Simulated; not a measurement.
Input file for the program:

Input:
```yaml
crystal:
  lattice:
    - [4.0935941713, 0.0, 0.0]
    - [0.0, 4.0935941713, 0.0]
    - [0.0, 0.0, 8.7948288506]
  atoms:
    - { symbol: Zr, position: [0.5, 0.0, 0.263554887] }
    - { symbol: Zr, position: [0.0, 0.5, 0.736445113] }
    - { symbol: Sn, position: [0.0, 0.0, 0.0] }
    - { symbol: Sn, position: [0.5, 0.5, 0.0] }
    - { symbol: Te, position: [0.5, 0.0, 0.6197942308] }
    - { symbol: Te, position: [0.0, 0.5, 0.3802057692] }
kpoints:
  mp_grid: { grid: [10, 10, 5] }
  band_path:
    path:
      - [[0.0, 0.0, 0.0], [0.0, 0.5, 0.0], [0.5, 0.5, 0.0], [0.0, 0.0, 0.0], [0.0, 0.0, 0.5], [0.0, 0.5, 0.5], [0.5, 0.5, 0.5], [0.0, 0.0, 0.5]]  # Γ-X-M-Γ-Z-R-A-Z
      - [[0.0, 0.5, 0.0], [0.0, 0.5, 0.5]]  # X-R
      - [[0.5, 0.5, 0.0], [0.5, 0.5, 0.5]]  # M-A
    npoints: 12
hamiltonian:
  xc: r2scan
  pseudopotentials: { paw: { folder: ./paw }, kind: paw }
scf:
  n_extra_bands: 12
  convergence: { dr2_threshold: 0.0000000001 }
  occupations: { method: gaussian, width: 0.05 }
checkpoint: { write: metal.run }
output:
  forces: true
  stress: true
  eigenvalues: true
  cutoff_correction: 700 eV
  dos:
    e_range: [-15.0, 12.0]
    de: 0.05
    nscf_kmesh: { grid: [15, 15, 7] }
    projected: { site_lists: { cell: [Sn, Te, Zr] } }
```

Output (shortened):

```
Pseudopotential: Zr, paw, valence charge 12
Pseudopotential: Sn, paw, valence charge 14
Pseudopotential: Te, paw, valence charge 16
Functional definition: r2SCAN
Crystal: 6 atoms, lattice volume = 147.379 Å³
Basis set: ecut = 500 eV, 3801 PW (Γ), exchange–correlation on 120×120×288 points (64 copies of the dense FFT grid, shifted against one another)
Bands: 54, of which v1, the nominal top of the filled ones, is band 42 counted from 1 (41 counted from 0)
Symmetry: 16 space group operations
Space group: P4/nmm (ITA 129), of the structure as read, at distance tolerance 5.3e-5 Å
k-points: 63 of 500
SCF iter   1: F=—  HF=-34463.314359 eV  |F-HF|=—  |Δ(HF+E_count)|=         —  Δρ=4.58e-2  dr2=9.93e0  dr2_τ=1.46e-1  ethr=3.10e-3  ⟨swp⟩=6.3  Hψ=13051  notcnv=0  defer=1
preconditioner: auto → Kerker (q_TF=auto, 2.484 Å⁻¹)
SCF iter   2: F=—  HF=-34462.090156 eV  |F-HF|=—  |Δ(HF+E_count)|=    1.22e0  Δρ=2.09e-2  dr2=2.37e0  dr2_τ=7.35e-2  ethr=3.10e-3  ⟨swp⟩=3.1  Hψ=5477  notcnv=0  defer=292
preconditioner: auto → Resta (q_TF=auto, 2.484 Å⁻¹)
SCF iter   3: F=—  HF=-34461.987483 eV  |F-HF|=—  |Δ(HF+E_count)|=   1.03e-1  Δρ=9.02e-3  dr2=1.92e-1  dr2_τ=2.08e-2  ethr=2.82e-3  ⟨swp⟩=2.6  Hψ=4293  notcnv=0  defer=292
SCF iter   4: F=—  HF=-34462.019726 eV  |F-HF|=—  |Δ(HF+E_count)|=   3.22e-2  Δρ=3.37e-3  dr2=2.23e-2  dr2_τ=2.49e-4  ethr=2.29e-4  ⟨swp⟩=2.7  Hψ=5158  notcnv=0  defer=291
SCF iter   5: F=—  HF=-34462.027017 eV  |F-HF|=—  |Δ(HF+E_count)|=   7.29e-3  Δρ=7.80e-4  dr2=1.71e-3  dr2_τ=3.45e-5  ethr=2.65e-5  ⟨swp⟩=2.0  Hψ=4449  notcnv=0  defer=291
SCF iter   6: F=—  HF=-34462.027217 eV  |F-HF|=—  |Δ(HF+E_count)|=   1.99e-4  Δρ=1.84e-4  dr2=6.55e-5  dr2_τ=1.42e-6  ethr=2.03e-6  ⟨swp⟩=2.0  Hψ=5752  notcnv=0  defer=291
SCF iter   7: F=—  HF=-34462.027231 eV  |F-HF|=—  |Δ(HF+E_count)|=   1.39e-5  Δρ=6.77e-5  dr2=8.74e-6  dr2_τ=2.39e-7  ethr=7.80e-8  ⟨swp⟩=2.0  Hψ=4641  notcnv=0  defer=291
SCF iter   8: F=—  HF=-34462.027235 eV  |F-HF|=—  |Δ(HF+E_count)|=   3.86e-6  Δρ=1.54e-5  dr2=4.73e-7  dr2_τ=3.58e-8  ethr=1.04e-8  ⟨swp⟩=2.0  Hψ=4624  notcnv=0  defer=291
SCF iter  12: F=-34462.027232 eV  HF=-34462.027232 eV  |F-HF|=2.18e-11  |Δ(HF+E_count)|=  2.40e-10  Δρ=1.64e-7  dr2=8.31e-11  dr2_τ=4.51e-12  ethr=1.00e-12  ⟨swp⟩=11.3  Hψ=17786  notcnv=0
SCF 1 converged in 12 iterations: F = -34462.027232 eV  dr2 = 8.31e-11
NSCF: frozen V_eff on 111 k-points
NSCF: frozen V_eff on 144 k-points
SCF converged after 12 iterations
Free energy (F): -34462.027232 eV
Harris-Foulkes:  -34462.027232 eV  (|F-HF|=2.18e-11)
Internal energy: -34462.025340 eV  (E = F + TS)
E sigma→0 (E₀):  -34462.026286 eV
Entropy (-TS):   -0.001892 eV (-0.315 meV/atom)
Estimated correction to a cutoff of 700 eV: -0.007441 eV
Fermi energy:    13.429854 eV
--- Per-component energies (eV) ---
  E_band       = -781.503652
  E_kinetic    = 1313.014148
  E_local      = -5856.629837  (includes V_loc(G=0)·N_el)
  E_nonlocal   = 572.321769
  E_hartree    = 2810.626360
  E_xc         = -755.596007
  E_vxc        = -792.091710  (∫ρ·V_xc dr)
  E_paw        = -24149.449957  (= ΣΔE_a)
  E_vpaw       = -1686.627755  (= ΣTr[D̂ρ^β])
  E_aug_tail   = 0.000218  (compensation charges beyond the density's cutoff)
  E_vtau       = 47.256713  (kinetic-family band-sum trace: ∫τ·v_τ [+ j·A + Jᵃ·Aᵃ] dr)
  E_ewald      = -8398.022939
  E_core_change = 1.710906  (= ΣΔE_core)
  E_smearing   = -0.001892  (= −TS)
  E_closure    = 0.000000  (closes the sum)
  Σ components = -34462.027232   (vs F -34462.027232, Δ=0.00e0)
  [band-id]    e_kinetic+e_local+e_nonlocal+2·e_hartree+e_vxc+e_vpaw+e_augmentation_tail+e_vtau = -781.503734   (vs E_band -781.503652, Δ=-8.17e-5)
--- Forces (eV/Å), atoms counted from 1 ---
  atom   1  Zr     0.00000000     0.00000000    -0.00021186
  atom   2  Zr     0.00000000     0.00000000     0.00021186
  atom   3  Sn     0.00000000     0.00000000     0.00000000
  atom   4  Sn     0.00000000     0.00000000     0.00000000
  atom   5  Te     0.00000000     0.00000000    -0.00029716
  atom   6  Te     0.00000000     0.00000000     0.00029716
  max |Σ_I F_I| component: 1.30e-18 eV/Å
--- Stress (GPa, compression-positive) ---
        0.000116       0.000000       0.000000
        0.000000       0.000116       0.000000
        0.000000       0.000000      -0.002619
  P = ⅓ Tr σ = -0.0008 GPa (-0.008 kbar)
--- Band table (eV; the first three rows and the last of 63) ---
  k-point 0: bands = ["-38.2837", "-38.2834", "-24.7972", "-24.7868", "-24.7814", "-24.7757", "-24.7715", "-24.7715", "-24.7695", "-24.7623", "-24.7608", "-24.7608", "-15.5998", "-15.5998", "-15.5992", "-15.5992", "-15.5438", "-15.5278", "-9.2916", "-9.0622", …
  k-point 1: bands = ["-38.2837", "-38.2835", "-24.7972", "-24.7868", "-24.7814", "-24.7757", "-24.7715", "-24.7715", "-24.7695", "-24.7623", "-24.7608", "-24.7608", "-15.6004", "-15.6004", "-15.5986", "-15.5986", "-15.5427", "-15.5289", "-9.2916", "-9.0623", …
  k-point 2: bands = ["-38.2836", "-38.2835", "-24.7972", "-24.7868", "-24.7814", "-24.7757", "-24.7715", "-24.7715", "-24.7695", "-24.7623", "-24.7608", "-24.7608", "-15.6009", "-15.6009", "-15.5981", "-15.5981", "-15.5405", "-15.5311", "-9.2916", "-9.0623", …
  k-point 62: bands = ["-38.2796", "-38.2796", "-24.7935", "-24.7935", "-24.7737", "-24.7737", "-24.7731", "-24.7731", "-24.7637", "-24.7637", "-24.7605", "-24.7605", "-15.6436", "-15.6436", "-15.6420", "-15.6420", "-15.5244", "-15.5244", "-9.0591", …
```

Cost: around 4 core-minutes (rough) on shared cores.

The first step of the workflow began from a Materials Project structure, measured or hypothetical; the Crystallography Open Database copy checked does not list it. Its standing as an ambient phase is unchecked. Symmetry was held in the r²SCAN relaxation; whether a distortion lowers the energy is not shown. No spin polarisation was allowed. Spin–orbit coupling is left out wherever it is not named.

Potentials: the earlier of the program's two PAW sets. The files were generated under PBE; for other functionals the program regenerates the frozen cores, and for LDA and PBEsol the local potential too.

The program is a plane-wave DFT code.
